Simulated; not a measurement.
Question: TiRh (L1₀ or tetragonal B2, space group No. 123) is relaxed with the unnamed program at the LDA level (PAW). What lattice parameters of the conventional cell result?

Answer: a = 2.900 Å, c = 3.342 Å.

Space group P4/mmm (L1₀ or tetragonal B2). The first step of the workflow began from a Materials Project structure, measured or hypothetical; the Crystallography Open Database files this formula in space group No. 123, but the cells were not matched. Its standing as an ambient phase is unchecked. The cell was relaxed with LDA under the symmetry of its start; of distortions, only those at the zone centre were tested. No spin polarisation was allowed. Axis ratios of metals converge slowly with the k-mesh, so a and c are less sure than the volume.

Potentials: the later of the program's two PAW sets.
